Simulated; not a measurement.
HgC2S2N2: crystal against free molecules

Computed with DFT PBE+D3(BJ), scalar-relativistic, plane waves, PAW.

Settings: cutoff 420 eV, Γ-centred mesh 6×6×4 on the computed 7-atom cell, Gaussian smearing of 0.02 eV; no spin polarisation.

The relaxed primitive cell holds 1 HgC2S2N2 (symmetry kept; residual pressure -0.01 GPa). Each molecule is also computed alone in a box with 9 Å or more between images, first as cut from the crystal, then relaxed.

```cif
data_structure
_symmetry_space_group_name_H-M 'P 1'
_symmetry_Int_Tables_number 1
_cell_length_a 5.7986
_cell_length_b 5.7986
_cell_length_c 6.4443
_cell_angle_alpha 95.524
_cell_angle_beta 95.524
_cell_angle_gamma 40.412
_cell_volume 139.73
loop_
_atom_site_label
_atom_site_type_symbol
_atom_site_fract_x
_atom_site_fract_y
_atom_site_fract_z
_atom_site_occupancy
Hg1 Hg 0.00000 0.00000 0.00000 1
C1 C 0.26706 0.26706 0.22343 1
C2 C 0.73294 0.73294 0.77657 1
S1 S 0.13375 0.13375 0.32641 1
S2 S 0.86625 0.86625 0.67359 1
N1 N 0.36380 0.36380 0.15679 1
N2 N 0.63620 0.63620 0.84321 1
```

The lattice energy is -1.694 eV (-163.5 kJ/mol) a molecule against the relaxed free molecules, without zero-point or thermal terms. Free molecules keep the site symmetry that they have in the crystal, and one conformer stands for all of a formula. The molecules are strained by 0.064 eV each in the crystal, which takes 139.7 Å³ a molecule. The gap on the mesh is 2.18 eV in the crystal and 2.87 eV between the free molecule's highest filled and lowest empty level.

Spin-orbit coupling is left out.

Cost: 3 runs of about 2.1 core-minutes in all, on Arm Neoverse V2 (shared hosts).